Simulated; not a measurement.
Relaxed Na₂S (anti-fluorite):

```yaml
crystal:
  lattice:
    - [0.00000, 6.56784, 6.56784]
    - [3.28392, 0.00000, 3.28392]
    - [3.28392, 3.28392, 0.00000]
  atoms:
    - { symbol: Na, position: [0.12500, 0.25000, 0.25000] }
    - { symbol: Na, position: [0.62500, 0.25000, 0.25000] }
    - { symbol: Na, position: [0.37500, 0.75000, 0.75000] }
    - { symbol: Na, position: [0.87500, 0.75000, 0.75000] }
    - { symbol: S, position: [0.00000, 0.00000, 0.00000] }
    - { symbol: S, position: [0.50000, 0.00000, 0.00000] }
```

A phonon eigenvector at L = (0.5, 0.0, 0.0) is frozen into this cell: atom i moves by Q times the vector below, so Q is the largest atomic displacement, in Å. The cell is held. (q is in reciprocal vectors of the primitive cell; the cell shown is doubled to hold the pattern.)

```
atom       x       y       z
----  ------  ------  ------
Na1    0.039  -0.039  -0.039
Na2   -0.039   0.039   0.039
Na3   -0.039   0.039   0.039
Na4    0.039  -0.039  -0.039
S5    -0.577   0.577   0.577
S6     0.577  -0.577  -0.577
```

These are PBE (plane waves to 420 eV, PAW, scalar-relativistic) values and carry that method's errors. k mesh 9×9×9 (Γ-centred), Fermi-Dirac smearing 0.05 eV. Na2S was relaxed with its symmetry unable to fall.

```json
[
 {"Q (Å)": "-0.100", "−dE/dQ from forces (eV/Å)": "1.112"},
 {"Q (Å)": "-0.083", "−dE/dQ from forces (eV/Å)": "0.925"},
 {"Q (Å)": "-0.067", "−dE/dQ from forces (eV/Å)": "0.739"},
 {"Q (Å)": "-0.050", "−dE/dQ from forces (eV/Å)": "0.554"},
 {"Q (Å)": "-0.033", "−dE/dQ from forces (eV/Å)": "0.369"},
 {"Q (Å)": "-0.017", "−dE/dQ from forces (eV/Å)": "0.184"},
 {"Q (Å)": "0.000", "−dE/dQ from forces (eV/Å)": "0.000"},
 {"Q (Å)": "0.017", "−dE/dQ from forces (eV/Å)": "-0.184"},
 {"Q (Å)": "0.033", "−dE/dQ from forces (eV/Å)": "-0.369"},
 {"Q (Å)": "0.050", "−dE/dQ from forces (eV/Å)": "-0.554"},
 {"Q (Å)": "0.067", "−dE/dQ from forces (eV/Å)": "-0.739"},
 {"Q (Å)": "0.083", "−dE/dQ from forces (eV/Å)": "-0.925"},
 {"Q (Å)": "0.100", "−dE/dQ from forces (eV/Å)": "-1.112"}
]
```

Task: What harmonic wavenumber does the curvature at Q = 0 give?

Result: 216 cm⁻¹. E″ = 11.07 eV/Å², M = Σ mᵢ|uᵢ|² = 64.5 u, ν̃ = 521.5·√(|E″|/M).

(For displaced atoms, the force is minus the slope of the energy, and its curvature is a force constant, which sets phonon frequencies.)
